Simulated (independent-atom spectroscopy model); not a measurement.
**Ion backscattering of Ba₃Sn₄Bi**

Material: Ba₃Sn₄Bi, density 6.165 g/cm³ (from a DFT-relaxed cell). Simulated ion backscattering from a thin film (Rutherford cross sections with L'Ecuyer screening, mean atomic weights, no energy loss or resonances); ideal resolution, and atoms about as light as the ion give no peak.

Conditions: 2 MeV ⁴He ions, scattering angle 165°.

```csv
energy (keV),assignment,relative intensity,kinematic factor,cross section (b/sr)
1752,Sn,100.0,0.8758,3.31
1783,Ba,94.0,0.8917,4.15
1855,Bi,68.4,0.9275,9.07
```

Question: How do the shares of the listed intensity compare with the atomic fractions?

Answer: Sn: 38.1 % of the intensity, 50.0 % of the atoms; Ba: 35.8 % of the intensity, 37.5 % of the atoms; Bi: 26.1 % of the intensity, 12.5 % of the atoms. The Rutherford cross section grows roughly as Z².
